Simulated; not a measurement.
### Question
Each is relaxed and computed with PBE (plane waves, PAW). Which is the only metal?
A. SnGe, rock salt
B. NaH, rock salt
C. SiGe, Pmma (Si on 2e, Si on 2f, Ge on 2e, Ge on 2f)
D. SnSe2, CdI2 type

### Answer
A, SnGe, rock salt. SnGe: metal; NaH: gap 3.76 eV (indirect); SiGe: gap 0.37 eV (indirect); SnSe2: gap 0.69 eV (indirect). Constructed cells (a structure type filled with these elements, in neither database checked): SnGe, rock salt. Typed or built starts, not in the databases checked: SiGe, Pmma (Si on 2e, Si on 2f, Ge on 2e, Ge on 2f). Relaxed far from the usual cell of the phase: SnSe2, CdI2 type. Weakly bound layers, chains or molecules computed without a dispersion correction, so cells and soft constants are ill determined: SnSe2, CdI2 type. All cells were relaxed under the symmetry of their starts (and spin orders); stability against distortions was not tested throughout. Spin–orbit coupling is left out wherever it is not named.

Potentials: the later of the program's two PAW sets.
